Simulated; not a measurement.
# KMgH3: energy along a strain

KMgH3, Pm-3m, a = 4.025 Å (as given, not relaxed at this level: -1.2 GPa). The structure is a COD entry; whether it is the stable form wasn't checked. The program: PBEsol, PAW, 420 eV, Γ-centred 8×8×8 mesh on 5 atoms, Gaussian smearing 0.05 eV; no spin polarisation. Cell vectors (Å): 4.025 0.000 0.000; 0.000 4.025 0.000; 0.000 0.000 4.025. The cell is strained by x per cent times the pattern (0 0 0 1 0 0) in the order xx yy zz yz xz xy (engineering shears), with fractional coordinates held. y is the free energy over the start, V0 = 13.042 Å³/atom. Symmetry makes y even in x.

| x (%) | y (meV/atom) |
| --- | --- |
| -2.00 | 0.59 |
| -1.00 | 0.15 |
| 0.00 | 0.00 |
| 0.25 | 0.01 |
| 0.50 | 0.04 |
| 0.75 | 0.08 |
| 1.25 | 0.23 |
| 1.50 | 0.33 |
| 1.75 | ? |

Question: Fit y = c2 x² + c4 x⁴ to the other rows, get the stiffness along the pattern, and predict the missing energy.

Answer: Least squares on the rows shown. y = 0.1472 x² + 6.059×10⁻⁵ x⁴. The clamped-ion stiffness p·C·p = 2 × 1.472 eV × 160.2 / 13.042 Å³ = 36 GPa, which is C44 in these axes (second derivative at the start, which stands under stress). At x = 1.75 the fit asked for gives 0.45 meV/atom. The run gave 0.45 meV/atom, the same to the digits shown.

Run times: 9 of the runs behind this (PBEsol single point; inputs of 5 atoms) needed 2.4 to 7.3 s of wall time each (median 6.5 s), on one thread (processor not recorded). Launch command: `dft run input.yaml --threads 1 --pin off --max-ram 1228MiB --backend cpu --events-out ev --progress --plain --runs-dir out`. The program was a development build.
